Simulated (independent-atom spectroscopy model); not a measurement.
# Sr₂YCu₂AgO₇: electron backscattering and penetration

Material: Sr₂YCu₂AgO₇, density 5.837 g/cm³ (from a DFT-relaxed cell). Monte Carlo simulation with 6000 electron tracks, free-atom Dirac elastic cross sections and the Joy-Luo stopping power; no straggling, secondaries or channelling.

Input settings:

```yaml
task: "sem"
elements: ["Sr", "Y", "Cu", "Ag", "O"]
counts: [2, 1, 2, 1, 7]
density: 5.837   # g/cm^3
beam_energy: [2, 25, 30]   # keV
tilt: 70   # deg
```

Beam tilt 70° from the normal.

```csv
beam (keV),backscatter coefficient,mean exit energy / beam energy,depth holding 99 % of tracks (nm),median deposition depth (nm),radius holding 90 % of exits (nm)
2,0.55,0.74,35,7.1,24
25,0.58,0.83,2000,520,1200
30,0.59,0.82,2700,680,1600
```

Run: 1.1 s of CPU time on 1 thread of Intel(R) Xeon(R) Processor @ 2.60GHz (shared host), peak memory 0.87 GiB.
